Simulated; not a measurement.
Input file for the program:

Input:
```yaml
crystal:
  lattice:
    - [3.0637103209, 0.0, 0.0]
    - [-1.5318551604, 2.6532509677, 0.0]
    - [0.0, 0.0, 5.1414297489]
  atoms:
    - { symbol: Li, position: [0.3333333333, 0.6666666667, 0.25] }
    - { symbol: Li, position: [0.6666666667, 0.3333333333, 0.75] }
kpoints:
  mp_grid: { grid: [15, 15, 8] }
hamiltonian:
  xc: r2scan
  dispersion: d4
  pseudopotentials: { kind: paw }
scf:
  occupations: { method: gaussian, width: 0.1 }
relax:
  f_tol: 0.01
  max_steps: 60
  cell: { stress_tol: 0.008 }
output: { eigenvalues: true }
```

Output (shortened):

```
Pseudopotential: Li, paw, valence charge 3
Functional definition: r2SCAN
Crystal: 2 atoms, lattice volume = 41.794 Å³
Basis set: ecut = 500 eV, 1099 PW (Γ), exchange–correlation on 96×96×160 points (64 copies of the dense FFT grid, shifted against one another)
Bands: 7, of which v1, the nominal top of the filled ones, is band 3 counted from 1 (2 counted from 0)
Symmetry: 24 space group operations
Space group: P63/mmc (ITA 194), of the structure as read, at distance tolerance 3.5e-5 Å
k-points: 135 of 1800
SCF iter   1: F=—  HF=-410.283844 eV  |F-HF|=—  |Δ(HF+E_count)|=         —  Δρ=2.25e-3  dr2=6.95e-4  dr2_τ=6.45e-4  ethr=1.77e-3  ⟨swp⟩=4.1  Hψ=6583  notcnv=0
preconditioner: auto → none
SCF iter   2: F=—  HF=-410.283391 eV  |F-HF|=—  |Δ(HF+E_count)|=   4.53e-4  Δρ=1.18e-3  dr2=2.42e-4  dr2_τ=1.71e-5  ethr=1.16e-5  ⟨swp⟩=2.0  Hψ=2947  notcnv=0  defer=23
SCF iter   3: F=—  HF=-410.283497 eV  |F-HF|=—  |Δ(HF+E_count)|=   1.06e-4  Δρ=1.38e-4  dr2=6.62e-6  dr2_τ=6.80e-7  ethr=4.03e-6  ⟨swp⟩=2.0  Hψ=1335  notcnv=0  defer=23
SCF iter   4: F=—  HF=-410.283502 eV  |F-HF|=—  |Δ(HF+E_count)|=   5.32e-6  Δρ=1.16e-5  dr2=3.58e-8  dr2_τ=5.46e-9  ethr=1.10e-7  ⟨swp⟩=2.1  Hψ=1334  notcnv=0  defer=23
iter 5 did not close the SCF: its close was put off for the readings that it lacked (scf_convergence_deferred on its scf_iter line)
SCF iter   5: F=-410.283502 eV  HF=-410.283502 eV  |F-HF|=4.61e-9  |Δ(HF+E_count)|=   2.82e-8  Δρ=1.87e-6  dr2=8.38e-10  dr2_τ=8.61e-11  ethr=5.97e-10  ⟨swp⟩=2.0  Hψ=1351  notcnv=0  defer=23
SCF iter   6: F=-410.283502 eV  HF=-410.283502 eV  |F-HF|=1.40e-11  |Δ(HF+E_count)|=   4.96e-9  Δρ=2.50e-7  dr2=2.88e-11  dr2_τ=1.39e-12  ethr=1.40e-11  ⟨swp⟩=1.5  Hψ=3003  notcnv=0
SCF 1 converged in 6 iterations: F = -410.283502 eV  dr2 = 2.88e-11
relax step   1: F+E_penalty+E_count = -410.28350218 eV  Δ(F+E_penalty+E_count) = +0.000e0 eV  max|allowed force component| = 5.204e-18 eV/Å  Δτ_max = 0.0000 Å  P = -0.005 GPa  Ω = 41.794 Å³  (6 SCF iters, dr2 threshold 1.00e-7 eV, accepted)
Crystal: 2 atoms, lattice volume = 41.781 Å³
iter 1 solved again at ethr=9.06e-8 eV; its pass at ethr=3.10e-3 eV (dr2=5.44e-6 eV) is discarded
SCF iter   1: F=—  HF=-410.284218 eV  |F-HF|=—  |Δ(HF+E_count)|=         —  Δρ=8.88e-5  dr2=4.88e-6  dr2_τ=9.43e-6  ethr=9.06e-8  ⟨swp⟩=2.0  Hψ=8410  notcnv=0
preconditioner: auto → none
SCF iter   2: F=—  HF=-410.284297 eV  |F-HF|=—  |Δ(HF+E_count)|=   7.83e-5  Δρ=5.08e-5  dr2=1.59e-6  dr2_τ=1.35e-8  ethr=8.14e-8  ⟨swp⟩=2.0  Hψ=1367  notcnv=0
SCF iter   3: F=-410.284297 eV  HF=-410.284297 eV  |F-HF|=1.34e-7  |Δ(HF+E_count)|=   5.74e-7  Δρ=5.86e-6  dr2=1.43e-8  dr2_τ=6.13e-9  ethr=3.33e-9  ⟨swp⟩=1.9  Hψ=2934  notcnv=0
the search or the solves at the SCF's close seem to have found levels that the self-consistency loop had missed (the run counts 1) …
SCF 2 converged in 3 iterations: F = -410.284297 eV  dr2 = 1.43e-8
relax step   2: F+E_penalty+E_count = -410.28429733 eV  Δ(F+E_penalty+E_count) = -7.951e-4 eV  max|allowed force component| = 1.330e-17 eV/Å  Δτ_max = 0.0000 Å  P = -0.001 GPa  Ω = 41.781 Å³  energy of the carried Pulay correction = +4.946e-9 eV  (3 SCF …
Crystal: 2 atoms, lattice volume = 41.763 Å³
iter 1 solved again at ethr=1.58e-7 eV; its pass at ethr=3.10e-3 eV (dr2=9.47e-6 eV) is discarded
SCF iter   1: F=—  HF=-410.284549 eV  |F-HF|=—  |Δ(HF+E_count)|=         —  Δρ=1.36e-4  dr2=1.12e-5  dr2_τ=2.89e-5  ethr=1.58e-7  ⟨swp⟩=2.0  Hψ=8613  notcnv=0
preconditioner: auto → none
SCF iter   2: F=—  HF=-410.284780 eV  |F-HF|=—  |Δ(HF+E_count)|=   2.31e-4  Δρ=7.74e-5  dr2=3.66e-6  dr2_τ=4.16e-8  ethr=1.58e-7  ⟨swp⟩=2.0  Hψ=1371  notcnv=0
SCF iter   3: F=-410.284782 eV  HF=-410.284781 eV  |F-HF|=3.85e-7  |Δ(HF+E_count)|=   1.38e-6  Δρ=9.43e-6  dr2=3.43e-8  dr2_τ=1.90e-8  ethr=2.66e-9  ⟨swp⟩=2.1  Hψ=3330  notcnv=0
SCF 3 converged in 3 iterations: F = -410.284782 eV  dr2 = 3.43e-8
relax step   3: F+E_penalty+E_count = -410.28478186 eV  Δ(F+E_penalty+E_count) = -4.845e-4 eV  max|allowed force component| = 5.782e-18 eV/Å  Δτ_max = 0.0000 Å  P = +0.006 GPa  Ω = 41.763 Å³  energy of the carried Pulay correction = -7.562e-8 eV  (3 SCF …
Crystal: 2 atoms, lattice volume = 41.779 Å³
iter 1 solved again at ethr=4.00e-9 eV; its pass at ethr=3.10e-3 eV (dr2=2.40e-7 eV) is discarded
SCF iter   1: F=—  HF=-410.284783 eV  |F-HF|=—  |Δ(HF+E_count)|=         —  Δρ=1.94e-5  dr2=2.16e-7  dr2_τ=2.69e-7  ethr=4.00e-9  ⟨swp⟩=2.0  Hψ=8316  notcnv=0
preconditioner: auto → none
SCF iter   2: F=—  HF=-410.284786 eV  |F-HF|=—  |Δ(HF+E_count)|=   3.68e-6  Δρ=1.24e-5  dr2=8.62e-8  dr2_τ=2.96e-10  ethr=3.60e-9  ⟨swp⟩=2.0  Hψ=1368  notcnv=0
SCF iter   3: F=—  HF=-410.284786 eV  |F-HF|=—  |Δ(HF+E_count)|=   3.30e-8  Δρ=3.58e-6  dr2=6.69e-9  dr2_τ=5.38e-10  ethr=1.44e-9  ⟨swp⟩=2.0  Hψ=1357  notcnv=0
SCF iter   4: F=-410.284786 eV  HF=-410.284786 eV  |F-HF|=2.99e-10  |Δ(HF+E_count)|=   1.87e-8  Δρ=7.81e-7  dr2=3.09e-10  dr2_τ=4.73e-12  ethr=3.38e-11  ⟨swp⟩=4.0  Hψ=2508  notcnv=0
SCF 4 converged in 4 iterations: F = -410.284786 eV  dr2 = 3.09e-10
relax step   4: F+E_penalty+E_count = -410.28478647 eV  Δ(F+E_penalty+E_count) = -4.606e-6 eV  max|allowed force component| = 4.626e-18 eV/Å  Δτ_max = 0.0000 Å  P = +0.001 GPa  Ω = 41.779 Å³  energy of the carried Pulay correction = -4.224e-7 eV  (4 SCF …
Crystal: 2 atoms, lattice volume = 41.779 Å³
iter 1 solved again at ethr=1.04e-9 eV; its pass at ethr=3.10e-3 eV (dr2=6.22e-8 eV) is discarded
SCF iter   1: F=—  HF=-410.284810 eV  |F-HF|=—  |Δ(HF+E_count)|=         —  Δρ=7.32e-5  dr2=4.07e-8  dr2_τ=2.74e-9  ethr=1.04e-9  ⟨swp⟩=3.3  Hψ=9527  notcnv=0
preconditioner: auto → none
SCF iter   2: F=—  HF=-410.284793 eV  |F-HF|=—  |Δ(HF+E_count)|=   1.77e-5  Δρ=3.66e-5  dr2=1.01e-8  dr2_τ=6.28e-8  ethr=6.78e-10  ⟨swp⟩=2.0  Hψ=1372  notcnv=0
SCF iter   3: F=—  HF=-410.284786 eV  |F-HF|=—  |Δ(HF+E_count)|=   6.35e-6  Δρ=1.08e-6  dr2=9.04e-11  dr2_τ=6.43e-11  ethr=1.68e-10  ⟨swp⟩=2.0  Hψ=1372  notcnv=0
SCF iter   4: F=—  HF=-410.284786 eV  |F-HF|=—  |Δ(HF+E_count)|=   3.20e-9  Δρ=2.02e-7  dr2=5.90e-12  dr2_τ=1.39e-12  ethr=1.51e-12  ⟨swp⟩=2.0  Hψ=1372  notcnv=0
SCF iter   5: F=-410.284786 eV  HF=-410.284786 eV  |F-HF|=1.14e-13  |Δ(HF+E_count)|=  9.36e-11  Δρ=9.76e-9  dr2=3.71e-14  dr2_τ=2.31e-15  ethr=1.00e-12  ⟨swp⟩=4.2  Hψ=2639  notcnv=0
SCF 5 converged in 5 iterations: F = -410.284786 eV  dr2 = 3.71e-14
relax step   5: F+E_penalty+E_count = -410.28478638 eV  Δ(F+E_penalty+E_count) = +8.459e-8 eV  max|allowed force component| = 5.782e-18 eV/Å  Δτ_max = 0.0000 Å  P = +0.001 GPa  Ω = 41.779 Å³  stress off target by 3.38e-3 GPa  SCF on the basis re-selected at …
basis re-selected at this cell: Δ(F+E_penalty+E_count) = +8.459e-8 eV, ΔP = +0.000 GPa vs the last step
the relaxation is at rest under the 24 symmetry operations that the run kept from its start: a minimum is not shown …
SCF converged after 5 iterations
Stability not checked: this state was not tested for a lower state beside it, because too few of the mixer's solves of this state at the end of the SCF gave a …
Free energy (F): -410.284786 eV
Harris-Foulkes:  -410.284786 eV  (|F-HF|=1.14e-13)
Internal energy: -410.279898 eV  (E = F + TS)
E sigma→0 (E₀):  -410.282342 eV
Entropy (-TS):   -0.004889 eV (-2.444 meV/atom)
Fermi energy:    0.979055 eV
--- Per-component energies (eV) ---
  E_band       = -189.683033
  E_kinetic    = 42.286078
  E_local      = -266.372624  (includes V_loc(G=0)·N_el)
  E_nonlocal   = -66.650865
  E_hartree    = 79.205951
  E_xc         = -19.193128
  E_vxc        = -27.345329  (∫ρ·V_xc dr)
  E_paw        = -43.634923  (= ΣΔE_a)
  E_vpaw       = -31.667078  (= ΣTr[D̂ρ^β])
  E_aug_tail   = -0.000204  (compensation charges beyond the density's cutoff)
  E_vtau       = 1.655086  (kinetic-family band-sum trace: ∫τ·v_τ [+ j·A + Jᵃ·Aᵃ] dr)
  E_ewald      = -135.906320
  E_disp       = -0.013863  (pairwise vdW)
  E_smearing   = -0.004889  (= −TS)
  E_closure    =  0.000000  (closes the sum)
  Σ components = -410.284786   (vs F -410.284786, Δ=0.00e0)
  [band-id]    e_kinetic+e_local+e_nonlocal+2·e_hartree+e_vxc+e_vpaw+e_augmentation_tail+e_vtau = -189.683034   (vs E_band -189.683033, Δ=-1.03e-6)
--- Forces (eV/Å), atoms counted from 1 ---
  atom   1  Li     0.00000000     0.00000000     0.00000000
  atom   2  Li     0.00000000     0.00000000     0.00000000
  max |Σ_I F_I| component: 5.78e-18 eV/Å
--- Stress (GPa, compression-positive) ---
       -0.000125       0.000000       0.000000
        0.000000      -0.000125       0.000000
        0.000000       0.000000       0.003377
  P = ⅓ Tr σ = 0.0010 GPa (0.010 kbar)
--- Band table (eV; the first three rows and the last of 135) ---
  k-point 0: bands = ["-47.1699", "-47.1531", "-2.9098", "0.9768", "3.9631", "14.5061", "14.5061"]
  k-point 1: bands = ["-47.1692", "-47.1537", "-2.8337", "0.5528", "4.5640", "14.5806", "14.5806"]
  k-point 2: bands = ["-47.1674", "-47.1555", "-2.6056", "-0.2441", "5.8894", "13.5530", "14.7971"]
  k-point 134: bands = ["-47.1487", "-47.1487", "3.3237", "3.3237", "3.9197", "3.9197", "7.5441"]
--- Relaxed structure (4 steps of the walk, 4 accepted, 1 SCFs on fresh bases) ---
  F+E_penalty+E_count = -410.28478638 eV   max|allowed force component| = 5.782e-18 eV/Å   (the final SCF, on the basis selected at the relaxed cell)
  cell:  # Å, volume = 41.7793 Å³
    - [3.08854358744358, -2.910157621305922e-11, 0.0]
    - [-1.5442717936965875, 2.674757207436216, 0.0]
    - [0.0, 0.0, 5.057353688798352]
  atoms:
    - { symbol: Li, position: [0.3333333333333333, 0.6666666666666665, 0.24999999999999997] }
    - { symbol: Li, position: [0.6666666666666667, 0.3333333333333333, 0.7499999999999999] }
```

Cost: roughly 21 core-seconds on shared cores.

Space group P6_3/mmc (hcp (Mg type)). The first step of the workflow began from a Materials Project structure, measured or hypothetical; the Crystallography Open Database files this formula in space group No. 194, but the cells were not matched. It is not the phase usual at ambient conditions (space group No. 229). The cell was relaxed with r²SCAN+D4 under the symmetry of its start; its stability against distortions is not shown here. The pairwise dispersion correction was not fitted to metals.

Potentials: the later of the program's two PAW sets.

The program is a plane-wave DFT code.
